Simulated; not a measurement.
TlI (CsCl type, Pm-3m), LDA (plane waves, PAW): ε∞ = 8.30, cell volume 67.07 Å³. Infrared-active transverse modes:

```tsv
ω_TO (cm⁻¹)	oscillator strength S_xx (e²/amu)
37.6	0.07105
```

Compute the static dielectric constant.

Each mode adds (4.921e7/V) S/ω²: 36.87. So ε0 = 45.2.

What LO frequency does the Lyddane–Sachs–Teller relation give?

ω_LO = ω_TO √(ε0/ε∞) = 88 cm⁻¹.

The workflow started from a Materials Project entry (that database holds measured and hypothetical structures alike); the Crystallography Open Database files this formula in space group No. 221, but the cells were not matched. Whether it is the stable phase at ambient conditions was not checked. Symmetry was held in the LDA relaxation; phonons on a q-mesh show no instability. Scalar-relativistic: spin–orbit coupling is off unless named, which matters more the heavier the elements.

Potentials: the later of the program's two PAW sets.
